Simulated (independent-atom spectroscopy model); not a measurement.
# TiZn₃: calculated X-ray and electron spectroscopy data

Density 6.933 g/cm³ (from a DFT-relaxed cell); formula mass 244 g/mol; mass fractions Ti 19.6 %, Zn 80.4 %.

**X-ray fluorescence.** Simulated primary fluorescence of a thick homogeneous sample (Sherman equation, xraylib cascade cross sections); no secondary enhancement or detector response. Only a fixed set of main lines is modelled (Kα, Kβ; from Sc Lℓ, Lη, Lα, Lβ1-4,6,15, Lγ1-3; from Gd Mα and Mβ, which are rough), and Siegbahn partners within 80 eV are merged at their weighted mean. Lines under 1 keV or 0.3 % are left out.

Conditions: 15 keV photons, incidence 45°, take-off 45° from the surface.

| energy (keV) | assignment | relative intensity | depth (μm) |
| --- | --- | --- | --- |
| 4.509 | Ti Kα1,2 | 2.3 | 3.2 |
| 4.932 | Ti Kβ1,3 | 0.36 | 3.8 |
| 8.631 | Zn Kα1,2 | 100.0 | 7.1 |
| 9.572 | Zn Kβ1,3 | 15.6 | 8.1 |

The depth is the 1/e sampling depth of each line in this geometry.

**X-ray optical constants.** With n = 1 − δ + iβ, δ and β are computed by summing Henke factors over the formula unit; they are rough near edges. The attenuation length counts photoabsorption alone, and no critical angle is given where β exceeds 0.3 δ.

```
hν (eV)          δ          β  attenuation length (μm)  critical angle (°)
 1486.7  5.528e-04  2.048e-04                    0.324                   –
   1540  5.221e-04  1.813e-04                    0.353                   –
   1740  4.222e-04  1.186e-04                    0.478                1.67
 2293.2  2.499e-04  4.432e-05                    0.971                1.28
   2390  2.303e-04  3.816e-05                     1.08                1.23
 6403.8  3.133e-05  1.700e-06                     9.06               0.454
 8047.8  1.959e-05  7.246e-07                     16.9               0.359
 9251.7  1.432e-05  4.269e-07                     25.0               0.307
  11900  9.236e-06  7.801e-07                     10.6               0.246
  17400  4.411e-06  1.899e-07                     29.9               0.170
```

The total electron density is 1.92 per Å³.

**Photon attenuation.** Computed as the mass-weighted sum of elemental attenuation coefficients from the Elam tables.

```tsv
hν (keV)	μ/ρ (cm²/g)	half-value layer (mm)	photo (%)	coherent (%)	incoherent (%)
2.04	1997	0.000501	99.8	0.2	0.0
31.7	9.146	0.109	95.3	3.3	1.4
40	4.762	0.210	92.9	4.4	2.7
50	2.563	0.390	89.2	5.6	5.2
59.54	1.598	0.626	85.0	6.7	8.3
80	0.7520	1.33	74.1	8.6	17.3
200	0.1558	6.42	22.0	7.7	70.3
300	0.1122	8.91	9.2	4.9	85.9
511	0.08308	12.0	2.9	2.3	94.8
540	0.08079	12.4	2.6	2.2	95.3
```

**Photoelectron survey.** Simulated without chemical shifts from Dirac-Slater cross sections, dipole angular factors and TPP-2M paths; analyser transmission is flat. The TPP-2M gap parameter is set to 0, which shortens the paths if the solid is an insulator. Listed are full shells bound by more than 14 eV, with kinetic energy above 150 eV and area above 1 % of the strongest (a doublet is listed only if both partners pass the cuts on binding and kinetic energy, and then whole if its stronger partner passes 1 %); Auger lines and the 2s levels of N, O and F are left out, and shallow levels are bands in real solids.

Conditions: photon energy 1486.7 eV, 45° between source and analyser.

| binding energy (eV) | assignment | relative intensity |
| --- | --- | --- |
| 32.6 | Ti 3p | 3.3 |
| 58.7 | Ti 3s | 1.7 |
| 88.6 | Zn 3p3/2 | 21.5 |
| 91.4 | Zn 3p1/2 | 11.2 |
| 139.8 | Zn 3s | 10.9 |
| 453.8 | Ti 2p3/2 | 15.9 |
| 460.2 | Ti 2p1/2 | 8.2 |
| 560.9 | Ti 2s | 8.6 |
| 1021.8 | Zn 2p3/2 | 100.0 |
| 1044.9 | Zn 2p1/2 | 50.1 |
| 1196.2 | Zn 2s | 21.1 |
